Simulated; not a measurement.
W$_{2}$CS$_{2}$:
```yaml
crystal:
  lattice:
    - [3.27749, 0.00000, 0.00000]
    - [-1.63874, 2.83839, 0.00000]
    - [0.00000, 0.00000, 37.00000]
  atoms:
    - { symbol: S, position: [0.33333, 0.66667, 0.42775] }
    - { symbol: W, position: [0.66667, 0.33333, 0.47136] }
    - { symbol: C, position: [0.00000, 0.00000, 0.50000] }
    - { symbol: W, position: [0.33333, 0.66667, 0.52864] }
    - { symbol: S, position: [0.66667, 0.33333, 0.57225] }
```
Free-standing layer in the xy plane with vacuum along z and no interaction between images.

In-plane strain on the PBE-relaxed layer, atoms relaxed; PBE in a plane-wave PAW code, on a 24×24×1 k-mesh with Gaussian smearing of 0.05 eV. Strained cells keep their symmetry and size, so buckling under compression is not allowed; words on stability below refer to the unstrained layer.

```
strain x / y (%)  ΔE (meV/atom)  tension xx (N/m)  tension yy (N/m)  thickness (Å)  work function (eV)
----------------  -------------  ----------------  ----------------  -------------  ------------------
-4 / -4              (withheld)        (withheld)        (withheld)     (withheld)          (withheld)
-2 / -2                    11.4             -4.87             -4.87           5.46                4.99
0 / 0                       0.0              0.00              0.00           5.35                5.13
2 / 2                      10.2              4.10              4.10           5.24                5.32
4 / 4                      38.4              7.59              7.59           5.13                5.62
```

What belongs in the gaps?


- -4 / -4, ΔE (meV/atom): 45.4
- -4 / -4, tension xx (N/m): -10.39
- -4 / -4, tension yy (N/m): -10.39
- -4 / -4, thickness (Å): 5.58
- -4 / -4, work function (eV): 4.87

Space group P-3m1 (M2XT2 MXene (fcc sites)-type). The layer was typed in or built on a layer type; whether it exists free-standing was not checked. The PBE relaxation kept the symmetry of its start; whether a distortion lowers the energy is not shown. No spin polarisation was allowed. Spin–orbit coupling is left out wherever it is not named.

Potentials: the later of the program's two PAW sets.
